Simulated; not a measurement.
Data:

YNi2P2:
```cif
data_Ni4P4Y2
_chemical_formula_sum 'Y2 Ni4 P4'
_space_group_name_H-M_alt 'I4/mmm'
_space_group_IT_number 139
_space_group_name_Hall '-I 4 2'
_cell_length_a 3.87898
_cell_length_b 3.87898
_cell_length_c 9.41258
_cell_angle_alpha 90.000
_cell_angle_beta 90.000
_cell_angle_gamma 90.000
loop_
_atom_site_label
_atom_site_type_symbol
_atom_site_symmetry_multiplicity
_atom_site_Wyckoff_symbol
_atom_site_fract_x
_atom_site_fract_y
_atom_site_fract_z
_atom_site_occupancy
Y1 Y 2 a 0.00000 0.00000 0.00000 1
Ni1 Ni 4 d 0.00000 0.50000 0.25000 1
P1 P 4 e 0.00000 0.00000 0.37643 1
```
(The calculation used a cell of 5 atoms; values per cell refer to that cell.)

This is the PBE-relaxed structure.

### Question
All from the unnamed program at the PBE level (PAW), unless another level is named. Give the highest zone-centre frequency.

### Answer
382 cm^-1.

### Question
What about the bulk modulus (Birch–Murnaghan fit)?

### Answer
144 GPa.

The workflow started from a Materials Project entry (that database holds measured and hypothetical structures alike); the Crystallography Open Database files this formula in space group No. 139, but the cells were not matched. Whether it is the stable phase at ambient conditions was not checked. Symmetry was held in the PBE relaxation; of distortions, only those at the zone centre were tested. No spin polarisation was allowed. As this level gives no gap, phonon frequencies hold no LO–TO term and depend on the k-mesh and smearing (Fermi–Dirac, 0.1 eV here).

Potentials: the later of the program's two PAW sets.
